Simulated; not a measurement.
InHO2 in space group Pnnm (No. 58; In on 2a, H on 2c, O on 4g) under volume change, plane-wave PAW HSE06, shape and atoms relaxed at each volume.

```csv
V (Å³/atom),E − E(relaxed) (meV/atom),P (GPa),gap on the k-mesh (eV)
8.866,51.8,20.68,4.46
9.158,21.7,12.60,4.20
9.450,5.1,5.77,3.95
9.742,0.0,-0.02,3.71
10.035,4.6,-4.90,3.48
10.327,[?],[?],[?]
10.619,[?],[?],[?]
```

Q: Fill in the missing entries.

A: 
- 10.619, E − E(relaxed) (meV/atom): 37.0
- 10.619, P (GPa): -12.44
- 10.619, gap on the k-mesh (eV): 3.05
- 10.327, E − E(relaxed) (meV/atom): 17.4
- 10.327, P (GPa): -9.01
- 10.327, gap on the k-mesh (eV): 3.26

Q: What does a third-order Birch–Murnaghan fit give for V₀, B₀ and B′?

A: V₀ = 9.74 Å³/atom, B₀ = 176 GPa, B′ = 4.6.

Q: How does the gap respond to pressure near equilibrium?

A: dE_g/d ln V ≈ -7.9 eV, so dE_g/dP = −(dE_g/d ln V)/B₀ ≈ 45 meV/GPa (for the gap sampled on this mesh).

The workflow started from a Materials Project entry (that database holds measured and hypothetical structures alike); the Crystallography Open Database copy checked does not list it. COD files the formula under space group No. 31, so this cell is another polymorph or a model. Whether it is the stable phase at ambient conditions was not checked. Symmetry was held in the HSE06 relaxation; its stability against distortions is not shown here. Spin–orbit coupling is left out wherever it is not named.

Potentials: the later of the program's two PAW sets.
